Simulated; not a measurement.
RaSe in the CsCl-type structure

Method: HSE06, scalar-relativistic; no spin polarisation; PAW, 600 eV, 4×4×4 k-mesh, Gaussian smearing of 0.05 eV. The datasets are the program's generated set soft_2.

```
Ra Se
1.0
     4.07039    0.00000    0.00000
     0.00000    4.07039    0.00000
     0.00000    0.00000    4.07039
Ra Se
1 1
Cartesian
  0.0000 0.0000 0.0000
  2.0352 2.0352 2.0352
```

This is a trial structure: the heavier alkaline earths' oxides and chalcogenides take the rock-salt structure.

The volume is at zero pressure for this level.

The cell has space group Pm-3m (read at 0.01 Å). In it the stress is 0.00, 0.00, 0.00, 0.00, 0.00, 0.00 GPa and the largest force component 0.000 eV/Å. Each change below starts from this cell, without further relaxation. Stress is in GPa, positive in compression, in the order xx, yy, zz, yz, xz, xy; energies are counted from the cell above.

**Question.** What happens when atom 2 (Se) is moved by 0.12 Å along y?

**Answer.** The energy changes by 7.8 meV per cell, and the force on it along the shift is -0.133 eV/Å (−F/u = 1.11 eV/Å²). Stress: 0.14, 0.13, 0.14, 0.00, 0.00, 0.00.
```tsv
atom	Fx (eV/Å)	Fy	Fz
Ra1	0.000	0.133	0.000
Se2	0.000	-0.133	0.000
```
In a harmonic crystal the energy would rise by −½F·u = ½ × 1.11 × 0.12² eV = 8.0 meV, which matches.

**Question.** What stress follows from an engineering strain of 1 % in xz, atoms carried along?

**Answer.** 0.00, 0.00, 0.00, 0.00, -0.11, 0.00 GPa; the energy changes by 0.2 meV per cell.
The change of the stress over the strain gives a clamped-atom stiffness of about 11.1 GPa for this component.

For elements this heavy, spin–orbit coupling would shift levels and gaps; it isn't included here. Pressures of hybrids are less tightly converged.

Cost: 3 timed runs behind this (HSE06 single point; inputs of 2 atoms) took 57 s to 5.7 min of wall time each, on 4 threads of Intel Xeon Platinum 8488C (Sapphire Rapids). Launch command: `dft run input.yaml --threads 4 --pin off --max-ram 6144MiB --backend cpu --events-out ev --progress --plain --runs-dir out`. The hosts were shared, so the times are rough. The program was a development build.
